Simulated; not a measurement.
# PaCl4: reading a single point

```
Cl Pa
1.0
    -4.27685    4.27685    3.85663
     4.27685   -4.27685    3.85663
     4.27685    4.27685   -3.85663
Cl Pa
8 2
Direct
  0.36100 0.80400 0.55700
  0.80400 0.74700 0.44300
  0.74700 0.80400 0.94300
  0.80400 0.36100 0.05700
  0.63900 0.19600 0.44300
  0.19600 0.63900 0.94300
  0.25300 0.19600 0.05700
  0.19600 0.25300 0.55700
  0.12500 0.87500 0.25000
  0.87500 0.12500 0.75000
```

The numbers come from plane-wave PAW DFT: PBEsol, no spin polarisation, 420 eV, 6×6×6 Γ-centred k points, fermi-dirac occupations (width 0.1 eV). Nothing was relaxed.

(1) Give the Bader charges.

(2) What is the formation energy?

(3) What happens at the Fermi level?

(4) What do density and ELF say about some of the short contacts?

(5) Is the cell too large or too small?

Origin: a known structure type with other elements, at an estimated volume, so it need not be a known compound. Caveats: many states at the Fermi level without spin polarisation, so a magnetic state may lie lower; the Fermi level lies in a narrow band between gaps, which spin or distortion may split.

## Answers

(1) Bader charges in e: Pa +2.39, Cl -0.60. In the mean Pa gives up most and Cl takes most.

(2) -1.86 eV an atom against the elements' usual phases (free molecules for gases, crystals otherwise, with no correction for O₂ or N₂), so it is bound against them; other compounds may still compete. Relaxing would lower it.

(3) It is a metal on this mesh, though the bands barely overlap, with about 17 states/eV a cell as the mean within 0.25 eV of the Fermi level, mostly Pa f (95 %).

(4) Cl–Pa at 2.68 Å: least valence density 0.45 e/Å³ and ELF 0.30 there. Both are smooth PAW fields, read partly inside the augmentation spheres.

(5) The pressure is -3.5 GPa (compression positive), so with the atoms held at these fractions the cell would first shrink.

Time and hardware: the run behind this (10 atoms in its input) took 87 s on one thread (processor not recorded). The program was a development build.
